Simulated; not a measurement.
Input:

PbS:
```cif
data_Pb3S3
_chemical_formula_sum 'Pb3 S3'
_space_group_name_H-M_alt 'P 1'
_space_group_IT_number 1
_cell_length_a 4.22477
_cell_length_b 4.22477
_cell_length_c 10.34786
_cell_angle_alpha 90.000
_cell_angle_beta 90.000
_cell_angle_gamma 120.000
loop_
_space_group_symop_operation_xyz
  'x, y, z'
loop_
_atom_site_label
_atom_site_type_symbol
_atom_site_fract_x
_atom_site_fract_y
_atom_site_fract_z
_atom_site_occupancy
Pb1 Pb 0.00000 0.33312 0.66667 1
Pb2 Pb 0.66688 0.66688 0.00000 1
Pb3 Pb 0.33312 0.00000 0.33333 1
S1 S 0.00000 0.33332 0.16667 1
S2 S 0.66668 0.66668 0.50000 1
S3 S 0.33332 0.00000 0.83333 1
```

This is the r²SCAN-relaxed structure.

Problem. All from r²SCAN (plane waves, PAW), unless another level is named. Give the Bader charges.

Solution. Pb +1.07, S -1.07 e.

Space group Fm-3m (rock salt) to within tiny displacements. The r²SCAN relaxation kept the P3₁21 symmetry of its start. Scalar-relativistic: spin–orbit coupling is off unless named, which matters more the heavier the elements.

Potentials: the earlier of the program's two PAW sets. The files were generated under PBE; for other functionals the program regenerates the frozen cores, and for LDA and PBEsol the local potential too.
